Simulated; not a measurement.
MnPS3:
```yaml
crystal:
  lattice:
    - [2.97278, 5.15309, 0.00000]
    - [-2.97278, 5.15309, 0.00000]
    - [-1.95909, 0.00000, 6.57396]
  atoms:
    - { symbol: Mn, position: [0.66726, 0.66726, 0.00000] }
    - { symbol: Mn, position: [0.33274, 0.33274, 0.00000] }
    - { symbol: P, position: [0.05537, 0.94463, 0.16695] }
    - { symbol: P, position: [0.94463, 0.05537, 0.83305] }
    - { symbol: S, position: [0.08025, 0.58779, 0.24257] }
    - { symbol: S, position: [0.91975, 0.41221, 0.75743] }
    - { symbol: S, position: [0.58779, 0.08025, 0.75743] }
    - { symbol: S, position: [0.41221, 0.91975, 0.24257] }
    - { symbol: S, position: [0.25233, 0.74767, 0.75789] }
    - { symbol: S, position: [0.74767, 0.25233, 0.24211] }
```
The run is spin-polarised; directions of the spins, atom by atom: ↓ ↑ 0 0 0 0 0 0 0 0.

This is the PBEsol-relaxed structure. x, y and z are the axes in which the lattice vectors are written.

Task: All from plane-wave PAW PBEsol, unless another level is named. Give the band gap.

Result: 0.92 eV (indirect).

Task: Next, the smallest direct gap on the standard path?

Result: 1.08 eV.

Task: Next, the electron effective mass?

Result: 1.2, 1.5, 5.3 mₑ (principal values).

Task: And the conduction-band minimum?

Result: off the standard path, at k = (0.312, -0.323, -0.333) in fractions of the reciprocal vectors.

Task: Predict the valence-band maximum.

Result: off the standard path, at k = (0.219, -0.219, 0.458) in fractions of the reciprocal vectors.

Space group C2/m. The first step of the workflow began from a Materials Project structure, measured or hypothetical; the Crystallography Open Database copy checked does not list it. Whether it is the stable phase at ambient conditions was not checked. The cell was relaxed with PBEsol under the symmetry of its start, as lowered by the spin order; its stability against distortions is not shown here. The final state is antiferromagnetic, chosen from 5 collinear starts compared on coarse meshes (ties went to the first, and starts can fall back to one state), not a proven ground state. No Hubbard U is applied. A crystal of weakly bound layers computed without a dispersion correction: the cell and the soft elastic constants depend strongly on that.

Potentials: the later of the program's two PAW sets.
